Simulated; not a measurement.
RbLaS₂:
```
RbLaS2
1.0
    2.15883     1.24640     7.65538
   -2.15883     1.24640     7.65538
    0.00000    -2.49280     7.65538
Rb La S
1 1 2
Cartesian
  0.00000   0.00000   0.00000
  0.00000   0.00000  11.48307
  0.00000   0.00000  17.61336
  0.00000   0.00000   5.35279
```

Relaxed with r²SCAN.

### Question
Give charges and volumes of the independent atoms from Bader basins, plane-wave PAW r²SCAN.

### Answer


```csv
atom,Bader charge (e),Bader volume (Å³)
Rb1,+0.81,29.1
La2,+1.94,21.8
S3,-1.37,36.4
```

Space group R-3m. The workflow started from a Materials Project entry (that database holds measured and hypothetical structures alike); the Crystallography Open Database files this formula in space group No. 166, but the cells were not matched. Whether it is the stable phase at ambient conditions was not checked. Symmetry was held in the r²SCAN relaxation; its stability against distortions is not shown here. Spin–orbit coupling is left out wherever it is not named.

Potentials: the later of the program's two PAW sets.
